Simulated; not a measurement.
MgS:
```xyz
2
Lattice="0.0000 2.5909 2.5909 2.5909 0.0000 2.5909 2.5909 2.5909 0.0000" Properties=species:S:1:pos:R:3 pbc="T T T"
Mg     0.0000     0.0000     0.0000
S      2.5909     2.5909     2.5909
```

x, y and z are the axes in which the lattice vectors are written.

Give the high-frequency dielectric tensor and the Born effective charge tensors of the independent atoms from DFPT, PBEsol (plane waves, PAW).


ε∞:
```
5.53  0.00  0.00
0.00  5.53  0.00
0.00  0.00  5.53
```
Z* of atom 1 (Mg), rows: field, columns: displacement, in e:
```
2.31  0.00  0.00
0.00  2.31  0.00
0.00  0.00  2.31
```
Z* of atom 2 (S), rows: field, columns: displacement, in e:
```
-2.31   0.00   0.00
 0.00  -2.31   0.00
 0.00   0.00  -2.31
```


Space group Fm-3m (rock salt). The cell was relaxed with PBEsol under the symmetry of its start; phonons on a q-mesh show no instability.

Potentials: the earlier of the program's two PAW sets. The files were generated under PBE; for other functionals the program regenerates the frozen cores, and for LDA and PBEsol the local potential too.
